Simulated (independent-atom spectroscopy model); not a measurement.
BaSnS₃: ion backscattering

Material: BaSnS₃, density 4.67 g/cm³ (from a DFT-relaxed cell). Calculated for a thin film: kinematic factor at the mean atomic weight, Rutherford cross section in the laboratory frame with L'Ecuyer screening, area = atoms × cross section. Energy loss, isotope splitting and nuclear resonances are left out, resolution is ideal, and atoms about as light as the ion give no peak.

Conditions: 2 MeV ⁴He ions, scattering angle 160°.

```
energy (keV)  assignment  relative intensity  kinematic factor  cross section (b/sr)
        1229           S                24.0            0.6145                 0.342
        1755          Sn                79.8            0.8773                  3.40
        1786          Ba               100.0            0.8931                  4.27
```
